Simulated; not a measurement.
Task: Monolayer Pt (flat triangular-type, P6/mmm in the vacuum cell, 1 atoms) is relaxed with plane-wave PAW r²SCAN+D4. What in-plane lattice constant results?

Result: a = 2.582 Å.

Electronic character: metallic. Work function: 6.61 eV. Gap with spin–orbit coupling: none.

The layer was typed in or built on a layer type; whether it exists free-standing was not checked. It is flat by the symmetry kept. The r²SCAN+D4 relaxation kept the symmetry of its start; whether a distortion lowers the energy is not shown. The workflow began spin-polarised and lost its moments. The cell computed holds one atom, so no antiferromagnetic order was within reach. The pairwise dispersion correction was not fitted to metals. Spin–orbit coupling is left out wherever it is not named.

Potentials: the later of the program's two PAW sets.
